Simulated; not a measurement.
Crystals of one structure type (rock salt) and one family of elements, relaxed and computed with plane-wave PAW r²SCAN; HSE06 gaps on those cells.

```tsv
crystal	gap (eV)	HSE06 gap (eV)
BeS	1.33	1.73
MgS	3.47	3.80
SrO	3.80	4.80
CaO	4.20	?
MgO	5.68	6.52
```

Problem. Fit a straight line to E_g(HSE06) against E_g and predict the withheld value.

Solution. Least squares on the 4 shown rows: E_g(HSE06) = 1.113 × E_g + (0.239), with a scatter of 0.22. For CaO this gives 4.91. The run itself gave 5.31, further off than the scatter. SrO, which was in the fit, also lies well above the line, so CaO is no lone exception, and a line through four rows predicts only roughly.

Rock-salt BeS is a hypothetical cell here: at ambient pressure BeS is zinc blende. All cells were relaxed under the symmetry of their starts (and spin orders); stability against distortions was not tested throughout. Spin–orbit coupling is left out wherever it is not named.

Potentials: the earlier of the program's two PAW sets.
